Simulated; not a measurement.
AlN:
```
AlN
1.0
    0.00000     2.02263     2.02263
    2.02263     0.00000     2.02263
    2.02263     2.02263     0.00000
Al N
1 1
Cartesian
  2.02263   2.02263   2.02263
  0.00000   0.00000   0.00000
```

x, y and z are the axes in which the lattice vectors are written.

Task: Give the high-frequency dielectric tensor and the Born effective charge tensors of the independent atoms from DFPT, plane-wave PAW PBEsol.

Result: 
ε∞:
```
5.17  0.00  0.00
0.00  5.17  0.00
0.00  0.00  5.17
```
Z* of atom 1 (Al), rows: field, columns: displacement, in e:
```
2.97  0.00  0.00
0.00  2.97  0.00
0.00  0.00  2.97
```
Z* of atom 2 (N), rows: field, columns: displacement, in e:
```
-2.97   0.00   0.00
 0.00  -2.97   0.00
 0.00   0.00  -2.97
```

Space group Fm-3m (rock salt). This is a known high-pressure phase of the composition, computed here at zero pressure and temperature. The PBEsol relaxation kept the symmetry of its start; its stability against distortions is not shown here.

Potentials: the later of the program's two PAW sets.
